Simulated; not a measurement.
The elements of this relaxed trial crystal are hidden behind letters.

```
lattice vectors (Å)
   5.2599    0.0000    0.0000
   0.0000    5.6315    0.0000
   0.0000    0.0000   12.8779
fractional positions
X 0.5000 0.5000 0.1722
X 0.5000 0.5000 0.8278
X 0.0000 0.0000 0.5000
Z 0.5000 0.0000 0.3245
Z 0.0000 0.5000 0.0000
Z 0.5000 0.0000 0.6755
Q 0.5000 0.2345 0.2515
Q 0.5000 0.7655 0.7485
Q 0.5000 0.7655 0.2515
Q 0.5000 0.2345 0.7485
Q 0.2215 0.5000 0.0920
Q 0.2463 0.0000 0.6039
Q 0.7785 0.5000 0.0920
Q 0.7537 0.0000 0.6039
Q 0.2463 0.0000 0.3961
Q 0.7537 0.0000 0.3961
Q 0.7785 0.5000 0.9080
Q 0.2215 0.5000 0.9080
```

Computed with an electronic-structure code, DFT PBE, scalar-relativistic, plane waves, PAW. Cutoff 420 eV, Γ-centred 6×6×2 mesh (18-atom cell), Gaussian smearing of 0.02 eV, no spin polarisation.

| Quantity | Value |
| --- | --- |
| Space group | Pmmm (No. 47) |
| Conventional cell | a = 5.260 Å, b = 5.632 Å, c = 12.878 Å |
| Volume per atom | 21.19 Å³ |
| Density | 0.50 g/cm³ |
| Formation energy | −0.020 eV/atom |
| Gap on the 6×6×2 mesh of the 18-atom cell | 1.97 eV |

Energies are uncorrected and count from the elements' standard states at the same level.

**Question.** X is an s-block element of period 2, Z is a p-block element of period 3 and Q is an s-block element of period 1. Which elements are they?

**Answer.** X = Li, Z = Al, Q = H, so the formula is LiAlH4. Density times volume gives a mean mass of 0.50 × 21.19/1.6605 = 6.4 u per atom, and this set has 6.3 u. Among the elements that the hints allow, noble gases aside, only these give it. Li on a site of symmetry mm2 is surrounded by 4 H at 1.79–1.81 Å; Al on a site of symmetry mm2 is surrounded by 4 H at 1.62 Å; H on its first site is surrounded by 1 Al at 1.62 Å and 1 Li at 1.81 Å; 4 more sites not described.

Kohn–Sham gaps at this level usually fall short of measured ones. Symmetry constrained the relaxation, so the result can be a saddle point. Another cell of LiAlH4 relaxed alike, in Cmcm, lies 120 meV/atom lower, so this cell isn't the stable form at this level.

Wall-clock times, where recorded: PBE single point (18 atoms), 6.6 s; PBE cell relaxation (3 runs, 12 to 18 atoms), 23 s to 2 min each. They ran on one thread of Arm Neoverse V1 or Arm Neoverse V2. Launch command: `dft run input.yaml --threads 1 --pin off --max-ram 2560MiB --backend cpu --events-out ev --progress --plain --runs-dir out`. This isn't a like-for-like benchmark. The hosts were shared, and the program was a development build.
